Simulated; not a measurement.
Input:

Ge2Sb2Te5:
```xyz
9
Lattice="6.8838 3.0317 0.0000 -6.8838 3.0317 0.0000 -6.8249 0.0000 6.8918" Properties=species:S:1:pos:R:3 pbc="T T T"
Ge    -0.0174     3.0317     0.2517
Ge     4.4345     3.0317     1.3731
Sb    -5.4470     3.0317     2.9756
Sb    -1.5279     3.0317     4.1359
Te    -8.2412     3.0317     4.0049
Te    -4.1360     3.0317     5.4772
Te    -0.0148     3.0317     6.8146
Te    -2.6874     3.0317     1.3003
Te     1.3621     3.0317     2.6111
```

This is the r²SCAN-relaxed structure. k-points are given in fractions of this cell's reciprocal lattice vectors.

Q: All from DFT-r²SCAN with PAW potentials, unless another level is named. Estimate the band gap.

A: 0.06 eV (indirect).

Q: Next, the weight of the valence-edge state by species (Voronoi cells)?

A: Te 63 %, Ge 23 %, Sb 14 %.

Q: Next, the valence-band maximum?

A: off the standard path, at k = (-0.139, -0.470, -0.436).

Space group Cm. The workflow started from a Materials Project entry (that database holds measured and hypothetical structures alike); the Crystallography Open Database copy checked does not list it. It is not the phase usual at ambient conditions (space group No. 164). The cell was relaxed with r²SCAN under the symmetry of its start; whether a distortion lowers the energy is not shown. Spin–orbit coupling is left out, though it can shift the band edges of such heavy elements by more than this small gap.

Potentials: the later of the program's two PAW sets.
